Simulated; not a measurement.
RhCl3 in space group C2/m (No. 12; Rh on 4g, Cl on 8j, Cl on 4i) at seven volumes, r²SCAN+D4 in a plane-wave PAW code, shape and atoms relaxed at each. One row is withheld.

```json
[
 {"V (Å³/atom)": "20.136", "P (GPa)": "3.22", "gap on the k-mesh (eV)": "1.73"},
 {"V (Å³/atom)": "20.800", "P (GPa)": "1.82", "gap on the k-mesh (eV)": "1.79"},
 {"V (Å³/atom)": "21.464", "P (GPa)": "?", "gap on the k-mesh (eV)": "?"},
 {"V (Å³/atom)": "22.128", "P (GPa)": "0.00", "gap on the k-mesh (eV)": "1.83"},
 {"V (Å³/atom)": "22.792", "P (GPa)": "-0.53", "gap on the k-mesh (eV)": "1.84"},
 {"V (Å³/atom)": "23.455", "P (GPa)": "-0.83", "gap on the k-mesh (eV)": "1.86"},
 {"V (Å³/atom)": "24.119", "P (GPa)": "-0.98", "gap on the k-mesh (eV)": "1.88"}
]
```

Q: Fit the shown pressures and predict the withheld one.

A: P = (3/2)B₀(x^(7/2) − x^(5/2))[1 + (3/4)(B′ − 4)(x − 1)] with x = (V₀/V)^(2/3). Least squares on the six rows gives V₀ = 22.125 Å³/atom, B₀ = 20.5 GPa, B′ = 11.94. At V = 21.464, x = 1.0204 and P = 0.74 GPa. The run itself gave 0.77 GPa.

Q: Do the same for the gap.

A: A parabola in y = ln(V/V₀) gives E_g = 1.83 + (0.7)y + (-2)y² eV; at y = -0.0303 that is 1.80 eV. The run gave 1.83 eV.

The workflow started from a Materials Project entry (that database holds measured and hypothetical structures alike); the Crystallography Open Database files this formula in space group No. 12, but the cells were not matched. Its standing as an ambient phase is unchecked. The cell was relaxed with r²SCAN+D4 under the symmetry of its start; whether a distortion lowers the energy is not shown. The run is not spin-polarised. Scalar-relativistic: spin–orbit coupling is off unless named, which matters more the heavier the elements.

Potentials: the later of the program's two PAW sets.
